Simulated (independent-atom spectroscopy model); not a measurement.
Simulated: refractive index n = 1 − δ + i β from Henke atomic scattering factors, independent atoms; the tables cover 30 eV to 30 keV.

The intended calculation: GdSn₆Ru₄, density 9.099 g/cm³, photon energy 17479.3 eV.

Q: This was typed. What does the program do?

```yaml
formula: Gd4Sn6Ru
density: 9.099   # g/cm3
photon_energy: 17479.3   # eV
```

A: It runs and returns δ = 5.105e-06, β = 2.260e-07. The atom counts were typed in reverse order, Gd₄Sn₆Ru for GdSn₆Ru₄. The sound input gives δ = 5.158e-06 and β = 1.562e-07.
